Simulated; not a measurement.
Values for one crystal, relaxed and computed with an electronic-structure code at the LDA level (PAW); other levels are named.

* **Volume per atom**: 13.15 Å³
* **Electronic character**: metallic (no gap)
* **Highest zone-centre frequency**: 55.9 meV
* **Formation energy from the elements (no fitted shifts)**: -0.44 eV/atom
* **Density of states at the Fermi level**: 0.07 states/eV per atom (mean over ±0.08 eV)
* **Pressure derivative B′**: 4.4
* **Zone-centre stability**: no imaginary mode at Γ

Problem. Which of these materials gives this?
A) WC, rock salt
B) Te2W, Pmn2_1 (Pearson symbol oP12)
C) WC, P-6m2 (W on 1a, C on 1f)
D) Si2W, MoSi2 or CaC2 type

Solution. D, Si2W, MoSi2 or CaC2 type

Space group I4/mmm (MoSi2 or CaC2 type). The cell was relaxed with LDA under the symmetry of its start. No spin polarisation was allowed. The references are the lowest solids computed at this level, not always the standard phases. Spin–orbit coupling is left out wherever it is not named.

Potentials: the earlier of the program's two PAW sets. The files were generated under PBE; for other functionals the program regenerates the frozen cores, and for LDA and PBEsol the local potential too.
